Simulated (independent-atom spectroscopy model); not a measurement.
## Angle-resolved photoemission from 0.62 nm TaN on GaN

Model calculation of the angle-resolved photoelectron peak ratio of a uniform film on a substrate, with effective attenuation lengths from TPP-2M inelastic mean free paths (nominal band gaps) corrected for elastic scattering by the single-scattering albedo, Dirac-Hartree-Slater cross sections, magic-angle geometry in the dipole approximation. Angles are from the surface normal. Film TaN (13.37 g/cm³) on GaN (6.15 g/cm³), photon energy 1486.7 eV, peaks Ta 4d5/2 (film) and Ga 2p3/2 (substrate).

Attenuation lengths: 1.42 nm for the film peak in the film, 0.618 nm for the substrate peak in the film and 0.707 nm in the substrate.

The ratio is R = R∞·[1 − exp(−d/(L_f cos θ))]/exp(−d/(L_s cos θ)), with L_f and L_s the first two lengths and R∞ = 0.8151 the ratio of the bulk signals, which holds the third.

```tsv
emission angle (°)	film/substrate ratio
0	0.784
10	0.806
20	0.879
30	1.03
40	1.31
45	1.55
50	1.91
55	2.49
```
